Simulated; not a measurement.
# Which starts lead to the lowest SmSb cell?

The calculation used DFT PBE, scalar-relativistic, plane waves, PAW, and for the lanthanide a 4f-in-core norm-conserving potential. Each cell gets a short relaxation within its symmetry: 690 eV, a coarse mesh through Γ, smearing of 0.2 eV, at most 16 steps to 0.08 eV/Å and 0.8 GPa. No spin polarisation. Energies are free energies per atom, good to about 0.1 eV/atom between metallic cells, end volumes are rough, and groups of ends are read at 0.1 Å.

The candidates are structure types from databases with the species swapped and random cells on Wyckoff sites, with guessed sizes.

```csv
#,made from,sites,V start (Å³/atom)
1,ZnNi cell (Pm-3m),Sm 1b; Sb 1a,28.7
2,NbPt cell (Pmma),Sm 2e; Sb 2f,29.3
3,random sites (P4/mmm),Sm 1a; Sb 1b,29.7
4,TiCd cell (P4/nmm),Sm 2c; Sb 2c,28.5
5,random sites (P-6m2),Sm 1a; Sb 1c,32.9
6,random sites (P6/mmm),Sm 1a; Sb 1b,29.3
7,PrAl cell (Cmcm),"Sm 8g; Sb 4c, 4a",32.7
8,CeZn cell (Pm-3m),Sm 1a; Sb 1b,30.4
9,TiSb cell (P6_3/mmc),Sm 2a; Sb 2c,29.8
10,random sites (P4/mmm),"Sm 1c, 1a; Sb 2h",33.2
11,TaP cell (I4_1/amd),Sm 4a; Sb 4b,24.8
12,HfP cell (P6_3/mmc),"Sm 4f; Sb 2d, 2a",26.0
13,random sites (P6/mmm),Sm 2e; Sb 2c,28.2
14,random sites (P6/mmm),"Sm 2d, 1b; Sb 3g",34.1
15,random sites (Cmmm),Sm 2c; Sb 2d,32.7
16,NdN cell (Fm-3m),Sm 4b; Sb 4a,25.2
17,random sites (R3m),"Sm 3a, 3a; Sb 3a, 3a",34.9
18,random sites (P6/mmm),Sm 1b; Sb 1a,31.0
19,random sites (Immm),Sm 2d; Sb 2b,30.7
20,FeO cell (I4/mmm),Sm 2b; Sb 2a,30.3
21,ZnFe cell (P4/mmm),Sm 1d; Sb 1a,27.7
22,random sites (P-6m2),Sm 1e; Sb 1c,32.9
23,NdPt cell (Cmcm),Sm 4c; Sb 4c,30.5
24,GaSe cell (P-6m2),"Sm 2g, 2i; Sb 2h, 2i",29.8
25,random sites (Cmmm),Sm 2a; Sb 2c,32.6
26,NbRe cell (Cmmm),Sm 2a; Sb 2c,28.5
27,random sites (Fmmm),Sm 4a; Sb 4b,27.9
28,random sites (Cmmm),"Sm 2a, 2b; Sb 4l",28.0
29,GeAs cell (I4mm),Sm 2a; Sb 2a,26.9
30,random sites (C2/m),Sm 2a; Sb 2c,32.2
31,CaS cell (Fm-3m),Sm 4a; Sb 4b,27.8
32,AlSb cell (F-43m),Sm 4d; Sb 4a,36.3
33,ZrCl cell (P-3m1),Sm 2d; Sb 2d,29.3
34,random sites (Cmm2),Sm 2b; Sb 2b,28.9
35,random sites (P4/mmm),Sm 1a; Sb 1d,30.8
36,NbAs cell (I4_1md),Sm 4a; Sb 4a,25.1
37,random sites (P-6m2),Sm 2g; Sb 2i,33.7
38,random sites (P4mm),Sm 1a; Sb 1b,34.3
39,BN cell (F-43m),Sm 4c; Sb 4a,23.3
40,random sites (Cmmm),Sm 2a; Sb 2c,33.9
```

Question: Which candidates end lowest after the short relaxation, and how do the others rank?

Answer: The lowest end has space group Fm-3m (No. 225) and 31.2 Å³/atom; candidates 16, 17, 19, 20, 27, 29 and 31 all fall into it. The lowest start before relaxing, candidate 20, is one of them. 1 other end lies within 0.1 eV/atom of it, so the top isn't resolved yet.

| # | E start (eV/atom) | E end (eV/atom) | end group | V end (Å³/atom) | finished | same end as |
| --- | --- | --- | --- | --- | --- | --- |
| 29 | 0.58 | 0.00 | Fm-3m | 31.2 | yes | - |
| 20 | 0.08 | 0.00 | Fm-3m | 31.3 | yes | 29 |
| 31 | 0.09 | 0.00 | Fm-3m | 31.5 | yes | 29 |
| 16 | 0.32 | 0.00 | Fm-3m | 31.2 | yes | 29 |
| 27 | 5.13 | 0.00 | Fm-3m | 31.3 | yes | 29 |
| 19 | 0.11 | 0.00 | Fm-3m | 31.4 | yes | 29 |
| 17 | 0.70 | 0.00 | R-3m | 31.3 | yes | 29 |
| 12 | 0.37 | 0.06 | P6_3/mmc | 31.9 | yes | - |
| 9 | 0.25 | 0.12 | P6_3/mmc | 32.5 | yes | - |
| 23 | 0.44 | 0.14 | Cmcm | 29.7 | yes | - |
| 38 | 1.91 | 0.20 | P4/mmm | 27.9 | yes | - |
| 36 | 0.63 | 0.24 | I4_1md | 31.9 | yes | - |
| 30 | 1.37 | 0.25 | Cmmm | 29.0 | yes | - |
| 26 | 0.72 | 0.26 | Cmmm | 29.0 | yes | 30 |
| 25 | 0.58 | 0.26 | Cmmm | 28.9 | yes | 30 |
| 35 | 0.35 | 0.27 | P4/mmm | 28.3 | yes | - |
| 40 | 0.99 | 0.28 | Cmmm | 28.8 | yes | 30 |
| 2 | 0.52 | 0.29 | Cmmm | 28.3 | yes | 35 |
| 11 | 1.21 | 0.30 | I4_1/amd | 28.2 | yes | - |
| 8 | 0.34 | 0.32 | Pm-3m | 28.6 | yes | - |
| 1 | 0.32 | 0.32 | Pm-3m | 28.7 | yes | 8 |
| 21 | 0.65 | 0.33 | P4/mmm | 28.2 | yes | - |
| 7 | 0.83 | 0.47 | Cmcm | 30.1 | yes | - |
| 39 | 3.44 | 0.56 | F-43m | 43.6 | yes | - |
| 32 | 0.77 | 0.56 | F-43m | 43.5 | yes | 39 |
| 15 | 1.38 | 0.73 | P4/mmm | 34.9 | yes | - |
| 4 | 1.09 | 0.91 | P4/nmm | 31.8 | yes | - |
| 5 | 2.83 | 1.05 | P-6m2 | 43.7 | yes | - |
| 37 | 1.56 | 1.05 | P-6m2 | 43.2 | yes | 5 |
| 22 | 3.03 | 1.05 | P-6m2 | 43.4 | yes | 5 |
| 13 | 2.23 | 1.06 | P6/mmm | 39.0 | yes | - |
| 33 | 1.51 | 1.06 | P-3m1 | 31.5 | yes | - |
| 24 | 2.26 | 1.15 | P-6m2 | 33.0 | yes | - |
| 6 | 1.60 | 1.22 | P6/mmm | 32.7 | yes | - |
| 18 | 3.68 | 1.24 | P6/mmm | 33.1 | yes | 6 |
| 34 | 1.76 | 1.24 | P6/mmm | 33.2 | yes | 6 |
| 3 | 2.46 | 1.29 | P4/mmm | 33.7 | yes | - |
| 14 | 8.96 | 1.71 | P6/mmm | 50.6 | yes | - |
| 28 | 3.37 | 1.72 | P4/mmm | 43.9 | yes | - |
| 10 | 2.22 | 1.72 | P4/mmm | 43.6 | yes | 28 |

Energies count from the lowest end; groups are read at 0.1 Å. Ends are matched loosely, so a merged end can be a slightly distorted copy, and ends listed apart can be strained forms of one structure.

These runs have no spin–orbit coupling, which can matter for Sb. The runs shown took about 23 CPU minutes on Intel(R) Xeon(R) 6975P-C (Granite Rapids), a shared host. Some structure types and database cells were kept out of the candidates from the start, so a known form may be missing.

The lanthanide is trivalent by construction, without f bands, f moments or other valences.
